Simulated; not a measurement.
Unnamed-code input:

Unnamed-code input:
```yaml
crystal:
  lattice:
    - [4.25842327, 0.0, 0.0]
    - [0.0, 6.9777490887, 0.0]
    - [-3.0576778998, 0.0, 10.2784882747]
  atoms:
    - { symbol: La, position: [0.9120442994, 0.685852382, 0.1396318613] }
    - { symbol: La, position: [0.0879557006, 0.314147618, 0.8603681387] }
    - { symbol: La, position: [0.0879557006, 0.185852382, 0.3603681387] }
    - { symbol: La, position: [0.9120442994, 0.814147618, 0.6396318613] }
    - { symbol: As, position: [0.4662403405, 0.3499133043, 0.1694903973] }
    - { symbol: As, position: [0.5337596595, 0.6500866957, 0.8305096027] }
    - { symbol: As, position: [0.5337596595, 0.8499133043, 0.3305096027] }
    - { symbol: As, position: [0.4662403405, 0.1500866957, 0.6694903973] }
    - { symbol: As, position: [0.2857443159, 0.6228673493, 0.4511136388] }
    - { symbol: As, position: [0.7142556841, 0.3771326507, 0.5488863612] }
    - { symbol: As, position: [0.7142556841, 0.1228673493, 0.0488863612] }
    - { symbol: As, position: [0.2857443159, 0.8771326507, 0.9511136388] }
kpoints:
  mp_grid: { grid: [7, 4, 3] }
  band_path:
    path:
      - [[0.0, 0.0, 0.0], [0.0, 0.5, 0.0], [0.0, 0.5, 0.5], [0.0, 0.0, 0.5], [0.0, 0.0, 0.0], [-0.5, 0.0, 0.5], [-0.5, 0.5, 0.5], [0.0, 0.5, 0.0], [-0.5, 0.5, 0.0], [-0.5, 0.0, 0.0], [0.0, 0.0, 0.0]]  # Γ-Z-D-B-Γ-A-E-Z-C_2-Y_2-Γ
      - [VBM, CBM]
    npoints: 11
hamiltonian:
  xc: r2scan
  pseudopotentials: { paw: { folder: ./paw }, kind: paw }
scf:
  n_extra_bands: 24
  convergence: { dr2_threshold: 0.0000000001 }
  occupations: { method: fixed }
checkpoint: { write: static.run }
output:
  forces: true
  stress: true
  eigenvalues: true
  cutoff_correction: 700 eV
  dos:
    e_range: [-15.0, 12.0]
    de: 0.05
    nscf_kmesh: { grid: [10, 6, 4] }
    projected: { site_lists: { cell: [As, La] } }
```

Output (shortened):

```
La: projections on atomic orbitals take those of the free atom [Kr 4d10] 4f0 5s2 5p6 5d1 6s2, of charge +0.00 (hamiltonian.pseudopotentials.projection_atoms) …
Pseudopotentials: kind: paw
Pseudopotential: La, paw, valence charge 11
Pseudopotential: As, paw, valence charge 15
Functional definition: r2SCAN
Crystal: 12 atoms, lattice volume = 305.417 Å³
Basis set: ecut = 500 eV, 7755 PW (Γ), exchange–correlation on 128×216×320 points (64 copies of the dense FFT grid, shifted against one another)
Bands: 106, of which v1, the nominal top of the filled ones, is band 82 counted from 1 (81 counted from 0)
Symmetry: 4 space group operations
Space group: P21/c (ITA 14), of the structure as read, at distance tolerance 6.7e-5 Å
k-points: 33 of 84
PAW frozen core: La, regenerated for the run's functional
PAW frozen core: As, regenerated for the run's functional
Initial density: superposition of atomic densities (chi_scale 0.1, normalization cell, long waves kept (reshape's long-wave potential 0.01 eV rms))
Initial wavefunctions: pseudopotential atomic-orbital guess
Eigensolver: davidson
Functional: x = r2scan, c = r2scan; τ floored in thin density (d = 2e-4 eV/Å³)
SCF iter   1: F=—  HF=-63993.671594 eV  |F-HF|=—  |Δ(HF+E_count)|=         —  Δρ=4.26e-2  dr2=1.47e1  dr2_τ=1.01e-1  ethr=3.10e-3  ⟨swp⟩=4.8  Hψ=10284  notcnv=0  defer=668
all-band conjugate gradients solve this SCF's bands
WARN: iter 1: σ=0 fill of 82 bands saw a band overlap (occupied 10.6407 eV > unoccupied 10.5968 eV) — on an unconverged iterate often a transient of an (band_overlap_at_count)
preconditioner: auto → Resta (q_TF=auto, 2.460 Å⁻¹)
SCF iter   2: F=—  HF=-63991.148582 eV  |F-HF|=—  |Δ(HF+E_count)|=    2.52e0  Δρ=2.18e-2  dr2=1.70e0  dr2_τ=3.52e-2  ethr=3.10e-3  ⟨swp⟩=4.3  Hψ=5506  notcnv=0  defer=714
SCF iter   3: F=—  HF=-63991.035546 eV  |F-HF|=—  |Δ(HF+E_count)|=   1.13e-1  Δρ=9.01e-3  dr2=2.37e-1  dr2_τ=7.87e-3  ethr=1.04e-3  ⟨swp⟩=4.3  Hψ=6022  notcnv=0  defer=725
SCF iter   4: F=—  HF=-63991.058086 eV  |F-HF|=—  |Δ(HF+E_count)|=   2.25e-2  Δρ=2.31e-3  dr2=2.11e-2  dr2_τ=2.12e-4  ethr=1.44e-4  ⟨swp⟩=3.6  Hψ=5734  notcnv=0  defer=726
SCF iter   5: F=—  HF=-63991.062503 eV  |F-HF|=—  |Δ(HF+E_count)|=   4.42e-3  Δρ=7.68e-4  dr2=2.24e-3  dr2_τ=6.01e-5  ethr=1.29e-5  ⟨swp⟩=2.8  Hψ=5931  notcnv=0  defer=726
SCF iter   6: F=—  HF=-63991.063158 eV  |F-HF|=—  |Δ(HF+E_count)|=   6.55e-4  Δρ=2.49e-4  dr2=1.90e-4  dr2_τ=2.90e-6  ethr=1.36e-6  ⟨swp⟩=2.0  Hψ=5714  notcnv=0  defer=726
SCF iter   7: F=—  HF=-63991.063250 eV  |F-HF|=—  |Δ(HF+E_count)|=   9.11e-5  Δρ=5.68e-5  dr2=9.56e-6  dr2_τ=1.52e-7  ethr=1.16e-7  ⟨swp⟩=2.0  Hψ=5650  notcnv=0  defer=726
SCF iter   8: F=—  HF=-63991.063340 eV  |F-HF|=—  |Δ(HF+E_count)|=   9.00e-5  Δρ=1.82e-5  dr2=1.63e-6  dr2_τ=3.42e-8  ethr=5.83e-9  ⟨swp⟩=2.0  Hψ=6069  notcnv=0  defer=714
SCF iter  12: F=-63991.063339 eV  HF=-63991.063339 eV  |F-HF|=6.55e-11  |Δ(HF+E_count)|=  9.60e-10  Δρ=1.80e-7  dr2=7.65e-11  dr2_τ=1.24e-12  ethr=1.00e-12  ⟨swp⟩=15.2  Hψ=24084  notcnv=0
SCF 1 converged in 12 iterations: F = -63991.063339 eV  dr2 = 7.65e-11
NSCF: frozen V_eff on 80 k-points
NSCF: frozen V_eff on 80 k-points
NSCF: frozen V_eff on 80 k-points
NSCF: frozen V_eff on 80 k-points
NSCF: frozen V_eff on 15 k-points
NSCF: frozen V_eff on 21 k-points
NSCF: frozen V_eff on 16 k-points
NSCF: frozen V_eff on 15 k-points
NSCF: frozen V_eff on 14 k-points
NSCF: frozen V_eff on 123 k-points
NSCF: frozen V_eff on 88 k-points
SCF converged after 12 iterations
Free energy (F): -63991.063339 eV
Harris-Foulkes:  -63991.063339 eV  (|F-HF|=6.55e-11)
Internal energy: -63991.063339 eV  (E = F + TS)
E sigma→0 (E₀):  -63991.063339 eV
Estimated correction to a cutoff of 700 eV: -0.012443 eV
Fermi energy:    10.485229 eV
--- Per-component energies (eV) ---
  E_band       = -2064.141978
  E_kinetic    = 1523.910150
  E_local      = -18026.139852  (includes V_loc(G=0)·N_el)
  E_nonlocal   = -2800.573638
  E_hartree    = 9857.864586
  E_xc         = -1073.342303
  E_vxc        = -1260.278866  (∫ρ·V_xc dr)
  E_paw        = -37952.688351  (= ΣΔE_a)
  E_vpaw       = -1280.348846  (= ΣTr[D̂ρ^β])
  E_aug_tail   = 0.000147  (compensation charges beyond the density's cutoff)
  E_vtau       = 63.559720  (kinetic-family band-sum trace: ∫τ·v_τ [+ j·A + Jᵃ·Aᵃ] dr)
  E_ewald      = -15508.707816
  E_core_change = -11.386262  (= ΣΔE_core)
  E_smearing   =  0.000000  (= −TS)
  E_closure    = 0.000000  (closes the sum)
  Σ components = -63991.063339   (vs F -63991.063339, Δ=0.00e0)
  [band-id]    e_kinetic+e_local+e_nonlocal+2·e_hartree+e_vxc+e_vpaw+e_augmentation_tail+e_vtau = -2064.142011   (vs E_band -2064.141978, Δ=-3.31e-5)
--- Forces (eV/Å), atoms counted from 1 ---
  atom   1  La    -0.00051432     0.00073030     0.00043616
  atom   2  La     0.00051432    -0.00073030    -0.00043616
  atom   3  La     0.00051432     0.00073030    -0.00043616
  atom   4  La    -0.00051432    -0.00073030     0.00043616
  atom   5  As     0.00019171    -0.00058713    -0.00025782
  atom   6  As    -0.00019171     0.00058713     0.00025782
  atom   7  As    -0.00019171    -0.00058713     0.00025782
  atom   8  As     0.00019171     0.00058713    -0.00025782
  atom   9  As     0.00067288     0.00098425    -0.00021203
  atom  10  As    -0.00067288    -0.00098425     0.00021203
  atom  11  As    -0.00067288     0.00098425     0.00021203
  atom  12  As     0.00067288    -0.00098425    -0.00021203
  max |Σ_I F_I| component: 2.17e-19 eV/Å
--- Stress (GPa, compression-positive) ---
       -0.000242       0.000000      -0.001104
        0.000000      -0.000739       0.000000
       -0.001104       0.000000      -0.001841
  P = ⅓ Tr σ = -0.0009 GPa (-0.009 kbar)
  The stress holds the Pulay correction. Without it, at fixed plane waves, as pw.x and ABINIT print it: P = -0.0219 GPa
  The stress includes an estimate of the error left by incomplete SCF convergence (largest component 0.0000 GPa).
--- Band table (eV; the first three rows and the last of 33) ---
  k-point 0: bands = ["-25.6921", "-25.6921", "-25.6637", "-25.6636", "-25.6278", "-25.6277", "-25.6088", "-25.6087", "-25.5477", "-25.5475", "-25.5292", "-25.5290", "-25.4996", "-25.4996", "-25.4869", "-25.4868", "-25.4826", "-25.4826", "-25.4556", "-25.4554", "-25.0618", "-25.0617", "-25.0616", "-25.0615", "-25.0242", "-25.0239", "-25.0238", "-25.0237", "-25.0143", "-25.0143", "-25.0142", "-25.0139", "-24.9039", "-24.9038", "-24.9035", "-24.9034", "-24.8961", "-24.8961", "-24.8959", "-24.8959", "-23.0237", "-23.0084", "-22.9992", "-22.9870", "-6.6484", "-6.5954", "-6.5787", "-6.5383", "-6.4773", "-6.3619", "-6.3130", "-6.2243", "-6.2239", "-6.1823", "-6.1577", "-6.1379", "-2.6725", "-1.9920", "-1.0542", "-0.9032", "0.8003", "1.0417", "2.1431", "2.4125", "6.6910", "6.8099", "6.8789", "7.2245", "7.3117", "7.7979", "7.8634", "8.0389", "8.2641", "8.5850", "8.7074", "8.9354", "9.1374", "9.1498", "9.2638", "9.8884", "10.0140", "10.0674", "11.4350", "11.5816", "11.8611", "11.9224", "12.1387", "12.5695", "12.6644", "12.6822", "12.8153", "12.8888", "12.9643", "13.0162", "13.0291", "13.0633", "13.1565", "13.1927", "13.1974", "13.2118", "13.2298", "13.2502", "13.3219", "13.3361", "13.3474", "13.3534"]
  k-point 1: bands = ["-25.6921", "-25.6921", "-25.6637", "-25.6636", "-25.6278", "-25.6277", "-25.6088", "-25.6087", "-25.5476", "-25.5476", "-25.5292", "-25.5290", "-25.4996", "-25.4996", "-25.4869", "-25.4868", "-25.4826", "-25.4826", "-25.4555", "-25.4555", "-25.0618", "-25.0618", "-25.0616", "-25.0616", "-25.0241", "-25.0240", "-25.0238", "-25.0237", "-25.0143", "-25.0143", "-25.0141", "-25.0140", "-24.9039", "-24.9038", "-24.9035", "-24.9034", "-24.8961", "-24.8961", "-24.8959", "-24.8959", "-23.0210", "-23.0142", "-22.9942", "-22.9889", "-6.6445", "-6.5934", "-6.5597", "-6.5075", "-6.4932", "-6.3846", "-6.3141", "-6.2546", "-6.2115", "-6.1949", "-6.1503", "-6.1413", "-2.5132", "-2.1768", "-0.9985", "-0.9188", "0.8384", "0.9545", "2.2255", "2.3572", "6.7298", "6.8406", "6.9439", "7.4683", "7.4709", "7.6884", "7.8180", "8.0254", "8.1692", "8.2359", "8.8187", "9.0380", "9.0745", "9.1652", "9.2182", "9.5850", "9.9812", "10.2092", "11.3326", "11.5254", "11.8289", "11.9441", "12.2534", "12.3432", "12.4192", "12.6128", "12.8561", "12.9417", "13.0125", "13.0495", "13.0708", "13.1410", "13.1505", "13.2136", "13.2291", "13.2393", "13.2425", "13.2801", "13.3218", "13.3288", "13.3512", "13.3660"]
  k-point 2: bands = ["-25.6921", "-25.6921", "-25.6637", "-25.6636", "-25.6278", "-25.6277", "-25.6088", "-25.6087", "-25.5476", "-25.5475", "-25.5292", "-25.5290", "-25.4996", "-25.4996", "-25.4869", "-25.4868", "-25.4826", "-25.4826", "-25.4556", "-25.4555", "-25.0618", "-25.0617", "-25.0616", "-25.0616", "-25.0241", "-25.0239", "-25.0239", "-25.0237", "-25.0143", "-25.0142", "-25.0142", "-25.0139", "-24.9039", "-24.9038", "-24.9035", "-24.9034", "-24.8961", "-24.8961", "-24.8959", "-24.8959", "-23.0198", "-23.0056", "-23.0024", "-22.9906", "-6.7171", "-6.6668", "-6.5931", "-6.4562", "-6.4095", "-6.3300", "-6.3195", "-6.2697", "-6.2113", "-6.1789", "-6.1631", "-6.1486", "-2.4953", "-1.9805", "-1.0721", "-0.8980", "0.6209", "0.8469", "2.2991", "2.4464", "6.3904", "6.4355", "7.1455", "7.2155", "7.7510", "7.8087", "7.9669", "8.0676", "8.2258", "8.6407", "8.8078", "8.8924", "9.1406", "9.2870", "9.5187", "9.5380", "9.7409", "9.9109", "11.3939", "11.4879", "11.8651", "12.1683", "12.2146", "12.4508", "12.6643", "12.7783", "12.9040", "12.9638", "12.9742", "13.0353", "13.0590", "13.0739", "13.1234", "13.1682", "13.2150", "13.2280", "13.2494", "13.2649", "13.2983", "13.3160", "13.3275", "13.3531"]
  k-point 32: bands = ["-25.6891", "-25.6891", "-25.6620", "-25.6620", "-25.6285", "-25.6285", "-25.6125", "-25.6125", "-25.5474", "-25.5474", "-25.5300", "-25.5300", "-25.4991", "-25.4991", "-25.4872", "-25.4872", "-25.4812", "-25.4812", "-25.4561", "-25.4561", "-25.0620", "-25.0620", "-25.0620", "-25.0620", "-25.0238", "-25.0238", "-25.0236", "-25.0236", "-25.0142", "-25.0142", "-25.0141", "-25.0141", "-24.9049", "-24.9049", "-24.9042", "-24.9042", "-24.8958", "-24.8958", "-24.8956", "-24.8956", "-22.9901", "-22.9901", "-22.9837", "-22.9837", "-6.6066", "-6.6066", "-6.5746", "-6.5746", "-6.4927", "-6.4927", "-6.4119", "-6.4119", "-6.2747", "-6.2747", "-6.2318", "-6.2318", "-1.8541", "-1.8541", "-0.7003", "-0.7003", "0.8644", "0.8644", "1.4358", "1.4358", "5.8148", "5.8148", "6.2226", "6.2226", "7.4456", "7.4456", "7.9868", "7.9868", "8.1489", "8.1489", "8.3963", "8.3963", "9.0410", "9.0410", "9.4140", "9.4140", "10.2144", "10.2144", "11.6275", "11.6275", "12.4110", "12.4110", "12.6701", "12.6701", "13.0270", "13.0270", "13.1001", "13.1001", "13.1737", "13.1737", "13.2248", "13.2248", "13.2572", "13.2572", "13.2665", "13.2665", "13.2921", "13.2921", "13.3179", "13.3179", "13.3470", "13.3470"]
  band table: 106 of 106 bands, residual norms ≤ 1.0e-3 eV
```

Cost: about 14 core-minutes (a rough figure) on shared cores.

Space group P2_1/c. The workflow started from a Materials Project entry (that database holds measured and hypothetical structures alike); the Crystallography Open Database copy checked does not list it. COD files the formula under space group No. 9, so this cell is another polymorph or a model. Its standing as an ambient phase is unchecked. Symmetry was held in the r²SCAN relaxation; whether a distortion lowers the energy is not shown. Spin–orbit coupling is left out wherever it is not named.

Potentials: the earlier of the program's two PAW sets. The files were generated under PBE; for other functionals the program regenerates the frozen cores, and for LDA and PBEsol the local potential too.

The unnamed code is a plane-wave DFT program.
